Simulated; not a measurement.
VSb2Se4:
```yaml
crystal:
  lattice:
    - [3.99579, 0.00000, 0.00000]
    - [-1.99790, 3.46046, 0.00000]
    - [0.00000, 0.00000, 46.00000]
  atoms:
    - { symbol: Se, position: [0.00000, 0.00000, 0.60710] }
    - { symbol: Sb, position: [0.66667, 0.33333, 0.42660] }
    - { symbol: Se, position: [0.66667, 0.33333, 0.52903] }
    - { symbol: Sb, position: [0.33333, 0.66667, 0.57340] }
    - { symbol: Se, position: [0.33333, 0.66667, 0.47097] }
    - { symbol: V, position: [0.00000, 0.00000, 0.50000] }
    - { symbol: Se, position: [0.00000, 0.00000, 0.39290] }
```
The run is spin-polarised; directions of the spins, atom by atom: 0 0 0 0 0 ↑ 0.
The layer is periodic in x and y and isolated along z.

Relaxed with PBE. Special points in fractions of this cell's reciprocal vectors: Γ (0.000, 0.000, 0.000); M (0.500, 0.000, 0.000); K (0.333, 0.333, 0.000).

Q: List the band energies nearest the Fermi level at these points for DFT-PBE with PAW potentials.

A: In eV from the Fermi level; about four levels below and three above (degenerate sets whole), none deeper than 8.9 eV; points with the same levels are listed once.

| k | below | above |
|---|---|---|
| Γ ↑ | -0.63 -0.63 -0.32 -0.15 | 0.47 0.47 0.74 |
| M ↑ | -2.09 -0.85 -0.24 -0.21 | 0.42 0.59 0.85 |
| K ↑ | -2.32 -2.32 -0.61 -0.15 -0.15 | 0.91 0.91 1.32 |
| Γ ↓ | -1.84 -1.84 -1.40 -0.14 | 0.62 0.62 0.80 |
| M ↓ | -2.90 -2.79 -2.61 -2.02 | 0.50 0.69 1.10 |
| K ↓ | -3.33 -3.33 -2.87 -2.09 -2.09 | 1.09 1.12 1.12 |

Space group P-3m1 (MnBi2Te4-type). The layer was typed in or built on a layer type; whether it exists free-standing was not checked. The cell was relaxed with PBE under the symmetry of its start; its stability against distortions is not shown here. The final state is ferromagnetic, the only order run, not a proven ground state. The cell computed holds one magnetic atom, so no antiferromagnetic order was within reach. No Hubbard U is applied. The run gives a metal: bands reach the Fermi level away from the listed points. The compound may be a true metal, but semilocal functionals without U, or a wrong spin order, can also close a gap. Spin–orbit coupling is left out wherever it is not named.

Potentials: the later of the program's two PAW sets.
